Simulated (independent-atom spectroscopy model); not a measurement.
**Angle-resolved photoemission from 12 nm InP on Si**

Simulated: angle-resolved photoelectron peak ratio of a uniform film on a substrate, with effective attenuation lengths from TPP-2M inelastic mean free paths (nominal band gaps) corrected for elastic scattering by the single-scattering albedo, Dirac-Hartree-Slater cross sections, magic-angle geometry in the dipole approximation. Angles are from the surface normal. Film InP (4.72 g/cm³) on Si (2.33 g/cm³), photon energy 5414.7 eV, peaks In 2p3/2 (film) and Si 1s (substrate).

Attenuation lengths: 3.01 nm for the film peak in the film, 5.82 nm for the substrate peak in the film and 6.42 nm in the substrate.

The ratio is R = R∞·[1 − exp(−d/(L_f cos θ))]/exp(−d/(L_s cos θ)), with L_f and L_s the first two lengths and R∞ = 1.121 the ratio of the bulk signals, which holds the third.

```
emission angle (°)  film/substrate ratio
                 0                  8.65
                10                  8.94
                20                  9.92
                30                  12.0
                40                  16.5
                45                  20.6
                50                  27.7
                55                  40.8
```
